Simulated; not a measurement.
## What DFT gives for ThB$_{6}$

```
B Th
1.0
     4.05182    0.00000    0.00000
     0.00000    4.05182    0.00000
     0.00000    0.00000    4.05182
B Th
6 1
Cartesian
  0.7982 2.0259 2.0259
  2.0259 0.7982 2.0259
  3.2536 2.0259 2.0259
  2.0259 3.2536 2.0259
  2.0259 2.0259 0.7982
  2.0259 2.0259 3.2536
  0.0000 0.0000 0.0000
```

The numbers come from plane-wave PAW DFT: r2SCAN, no spin polarisation, 500 eV, 8×8×8 Γ-centred k points, fermi-dirac occupations (width 0.1487 eV). Nothing was relaxed.

Task: What is the formation energy?

Result: -0.52 eV an atom against the elements' usual phases (free molecules for gases, crystals otherwise, with no correction for O₂ or N₂), so it is bound against them; other compounds may still compete. Relaxing would lower it.

Task: Which element gives electrons and which takes them?

Result: Bader charges in e: Th +2.05, B -0.34. In the mean Th gives up most and B takes most.

Task: Which atom feels the largest force, and which way?

Result: The largest is on B1 (and as large on other atoms): 0.08 eV/Å, components (0.08, 0.00, 0.00). It makes 180° with the line to a nearest neighbour, B3 at 1.60 Å, pointing away from it.

Task: Is the cell too large or too small?

Result: The pressure is 9.2 GPa (compression positive), so with the atoms held at these fractions the cell would first expand.

Task: Is there a gap?

Result: It is a metal, with about 1.5 states/eV a cell as the mean within 0.25 eV of the Fermi level, mostly B p (40 %), Th f (35 %) and Th d (21 %).

Origin: a database entry at a rescaled volume.

Time and hardware: the run behind this (7 atoms in its input) took 89 s of wall time on one thread (processor not recorded). The program was a development build.
